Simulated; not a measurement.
**CmNCl (PbFCl-type structure)**

Level of theory: DFT, PBE, scalar-relativistic, collinear spin; plane waves to 420 eV with PAW datasets, Γ-centred 8×8×4 mesh, 0.05 eV Gaussian smearing. The datasets are the program's generated set soft_2.

```xyz
6
Lattice="3.8241 0.0000 0.0000 0.0000 3.8241 0.0000 0.0000 0.0000 8.2836" Properties=species:S:1:pos:R:3 pbc="T T T"
Cm    1.9121    0.0000    1.2145
Cm    0.0000    1.9121    7.0692
N     0.0000    0.0000    0.0000
N     1.9121    1.9121    0.0000
Cl    1.9121    0.0000    5.5436
Cl    0.0000    1.9121    2.7400
```

The structure was built from a prototype; whether the compound forms in it isn't claimed.

Magnetic state: ferromagnetic, site spin moments Cm 5.83; N -0.45 μB.

Cell and atoms are those of this level's equilibrium.

Path: Γ–X–M–Γ–Z–R–A–Z | X–R | M–A, with Γ = (0.000, 0.000, 0.000), X = (0.000, 0.500, 0.000), M = (0.500, 0.500, 0.000), Z = (0.000, 0.000, 0.500), R = (0.000, 0.500, 0.500), A = (0.500, 0.500, 0.500) in reciprocal vectors of the calculation's cell.

Bands as a text map, energy in eV from the Fermi level (dashes), each leg drawn with the same width, + spin up, o spin down, # both:
```
  2.86 |oo    oooooooooooo  oooooooooo    oooooooooooo  ooooooooooooooooooo
  2.57 |  oooooooooo    ooooo         oooooooooo    ooooo ooooooooo        
  2.29 |ooooooooooooooooooooooooooooooooooooooooooooooooooooooooooooooooooo
  2.00 |ooooooooooooooooooooooooooooooooooooooooooooooooooooooooooooooooooo
  1.71 |ooooooooooooooooooooooooooooooooooooooooooooooooooooooooooooooooooo
  1.43 |                                                                   
  1.14 |               +++++                       ++++                    
  0.86 |+++         ++++    ++++++++++++        ++++   +++         ++++++++
  0.57 |  +++++   ++  +     +         + +++   ++  +     +          ++++++++
  0.29 |   ++  +++  ++ ++              +  ++++  ++ ++  +  +++++++++        
  0.00 |-----++----+----++-+------------++-----+----++---------------------
 -0.29 |+++++++  ++      +++++          + +   +      ++                    
 -0.57 |       ++        ++   +++++  +++   +++      +++++ +++++++++        
 -0.86 |oo +++++++++++++##o#ooooooo##ooo#+++++++++++#oo###+++++++++++++++++
 -1.14 |######+    ooo o  + ###+++++++##+o     ooo o ++o#+                 
 -1.43 |++###+#####++####+##+++###+++++####++##++####+##++###++++++########
 -1.71 |+++++##+++++#++#####++++++##+##++#+##+++#++###++#++++######++++++++
 -2.00 |+++++ oooooooooooo++++############ooooooooooooo###ooooooooooooooooo
 -2.29 |ooo########+++ ++###oooo#++######+#++###++ ++#++####+++++++        
 -2.57 |+++###++####++++++#+++++ oo###oo##++###+++++######+++++++++++++++++
 -2.86 |+++####o++++#oo###+ ++###++++++####o+++#oooo##++++ooooooooooooooooo
 -3.14 |######++oo   +++##############o########+##+#####o#+++++####++++++++
 -3.43 |##+++#o ++###################++++#+      +##++##+#         ########
 -3.71 |      #oo        +               ##oo        #+   ooooooooo        
 -4.00 |    o#+++##ooooo# o             #++++#     o# #   +++++++++ooo     
 -4.29 |  ##+      ++++###+#o          #      ######o# #           +++#####
 -4.57 |##                  +######oo##             +   #o                 
 -4.86 |                           ++                    +                 
        Γ      X      M      Γ      Z      R      A      ZX       RM      A
```

By these bands, is it a metal or an insulator, and if it has a gap, where are the band edges on this path?

A metal: bands cross the Fermi level.

Without a U the 5f levels of Cm lie too near the Fermi level, so their share of the states there, and what hangs on it, is overstated. Scalar-relativistic only: spin–orbit splittings of the heavy atoms' levels are missing. The run wasn't fully tested for a lower electronic state. Site moments are of spin, integrated over atomic spheres. The structure is built of weakly bound units, and this functional has no dispersion term, so their spacing and all that hangs on it (volume, the soft elastic constants, low modes, dielectric constants) are poorly given.

Time and hardware: the run behind this (6 atoms in its input, 2 SCF iterations) took 93 s (wall time) on 4 threads (processor not recorded). The command was `dft run input.yaml --threads 4 --pin off --max-ram 6144MiB --backend cpu --events-out ev --progress --plain --runs-dir out`. The program was a development build.
